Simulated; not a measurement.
Relaxed LaF₃ (space group P6_3/mmc):

```yaml
crystal:
  lattice:
    - [8.15301, 0.00000, 0.00000]
    - [-2.03825, 3.53035, 0.00000]
    - [0.00000, 0.00000, 7.20695]
  atoms:
    - { symbol: La, position: [0.33333, 0.33333, 0.25000] }
    - { symbol: La, position: [0.83333, 0.33333, 0.25000] }
    - { symbol: La, position: [0.16667, 0.66667, 0.75000] }
    - { symbol: La, position: [0.66667, 0.66667, 0.75000] }
    - { symbol: F, position: [0.16667, 0.66667, 0.41900] }
    - { symbol: F, position: [0.66667, 0.66667, 0.41900] }
    - { symbol: F, position: [0.33333, 0.33333, 0.58100] }
    - { symbol: F, position: [0.83333, 0.33333, 0.58100] }
    - { symbol: F, position: [0.33333, 0.33333, 0.91900] }
    - { symbol: F, position: [0.83333, 0.33333, 0.91900] }
    - { symbol: F, position: [0.16667, 0.66667, 0.08100] }
    - { symbol: F, position: [0.66667, 0.66667, 0.08100] }
    - { symbol: F, position: [0.00000, 0.00000, 0.75000] }
    - { symbol: F, position: [0.50000, 0.00000, 0.75000] }
    - { symbol: F, position: [0.00000, 0.00000, 0.25000] }
    - { symbol: F, position: [0.50000, 0.00000, 0.25000] }
```

A phonon eigenvector at M = (0.5, 0.0, 0.0) is frozen into this cell: atom i moves by Q times the vector below, so Q is the largest atomic displacement, in Å. The cell is held. (q is in reciprocal vectors of the primitive cell; the cell shown is doubled to hold the pattern.)

```
atom       x       y       z
----  ------  ------  ------
La1    0.000   0.000  -0.195
La2    0.000   0.000   0.195
La3    0.000   0.000   0.195
La4    0.000   0.000  -0.195
F5    -0.583  -0.337   0.232
F6     0.583   0.337  -0.232
F7     0.583   0.337  -0.232
F8    -0.583  -0.337   0.232
F9    -0.583  -0.337  -0.232
F10    0.583   0.337   0.232
F11    0.583   0.337   0.232
F12   -0.583  -0.337  -0.232
F13    0.000   0.000  -1.000
F14    0.000   0.000   1.000
F15    0.000   0.000  -1.000
F16    0.000   0.000   1.000
```

Level of theory: LDA (plane waves to 420 eV, PAW, scalar-relativistic). k mesh 9×9×5 (Γ-centred), Fermi-Dirac smearing 0.05 eV. The energy includes the smearing's −TS. LaF3 is run without spin polarisation. LaF3 was relaxed with its symmetry unable to fall. This is one of several known forms of LaF3; the measured ambient cells at hand have space group No. 165. The zero of ΔE is the undisplaced structure.

Q: What ΔE (meV/cell) does the calculation give at Q (Å) = -0.293, -0.220, 0.220, 0.293, 0.367, 0.440?

A: 
| Q (Å) | ΔE (meV/cell) |
|---|---|
| -0.293 | 4.2 |
| -0.220 | -8.4 |
| 0.220 | -8.4 |
| 0.293 | 4.2 |
| 0.367 | 44.3 |
| 0.440 | 129.7 |

(For displaced atoms, the force is minus the slope of the energy, and its curvature is a force constant, which sets phonon frequencies.)
